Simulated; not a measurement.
A starting guess for Sn2Pt:

```yaml
crystal:
  lattice:
    - [0.00000, 4.18898, 4.18898]
    - [4.18898, 0.00000, 4.18898]
    - [4.18898, 4.18898, 0.00000]
  atoms:
    - { symbol: Sn, position: [0.62500, 0.62500, 0.62500] }
    - { symbol: Sn, position: [0.12500, 0.62500, 0.62500] }
    - { symbol: Sn, position: [0.62500, 0.12500, 0.62500] }
    - { symbol: Sn, position: [0.62500, 0.62500, 0.12500] }
    - { symbol: Pt, position: [0.25000, 0.25000, 0.25000] }
    - { symbol: Pt, position: [0.00000, 0.00000, 0.00000] }
```

What pressure does DFT-r²SCAN with PAW potentials find here?

-2.2 GPa.

Cell and atoms are relaxed under the start's symmetry. What changes?

The volume shrinks by 3.3 % and the energy changes by -6 meV/atom; space group Fd-3m. Structure at the end of this first relaxation, on a coarse k-mesh:
```yaml
crystal:
  lattice:
    - [0.00000, 4.14216, 4.14216]
    - [4.14216, 0.00000, 4.14216]
    - [4.14216, 4.14216, 0.00000]
  atoms:
    - { symbol: Sn, position: [0.62500, 0.62500, 0.62500] }
    - { symbol: Sn, position: [0.12500, 0.62500, 0.62500] }
    - { symbol: Sn, position: [0.62500, 0.12500, 0.62500] }
    - { symbol: Sn, position: [0.62500, 0.62500, 0.12500] }
    - { symbol: Pt, position: [0.25000, 0.25000, 0.25000] }
    - { symbol: Pt, position: [0.00000, 0.00000, 0.00000] }
```

The cell is a constructed one: a structure type filled with these elements; neither database checked (COD, Materials Project) lists it. COD files the formula under space group No. 225, so this cell is another polymorph or a model. Its standing as an ambient phase is unchecked. The cell was relaxed with r²SCAN under the symmetry of its start; its stability against distortions is not shown here. No spin polarisation was allowed. Spin–orbit coupling is left out wherever it is not named.

Potentials: the earlier of the program's two PAW sets. The files were generated under PBE; for other functionals the program regenerates the frozen cores, and for LDA and PBEsol the local potential too.
